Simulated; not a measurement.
Crystals of one structure type (fcc (Cu type)), relaxed and computed with an electronic-structure code at the r²SCAN+D4 level (PAW).

```csv
crystal,a (Å),spin order and moments (μB)
Li,4.369,not spin-polarised
Al,3.975,not spin-polarised
Ni,3.470,ferromagnetic; net 0.75 per atom; largest site about 0.8
Rh,___,not spin-polarised
Pd,3.900,not spin-polarised
Ir,3.836,not spin-polarised
Au,4.108,not spin-polarised
Pb,4.972,not spin-polarised
```

Task: What belongs in the gaps?

Result: 
- Rh, a (Å): 3.788

Spin orders computed, not proven ground states: Ni, fcc (Cu type) ferromagnetic. Not the usual ambient phase: Li, fcc (Cu type). All cells were relaxed under the symmetry of their starts (and spin orders); stability against distortions was not tested throughout. Rows with no word on spin ran without spin polarisation. Spin–orbit coupling is left out wherever it is not named.

Potentials: the earlier of the program's two PAW sets. The files were generated under PBE; for other functionals the program regenerates the frozen cores, and for LDA and PBEsol the local potential too.
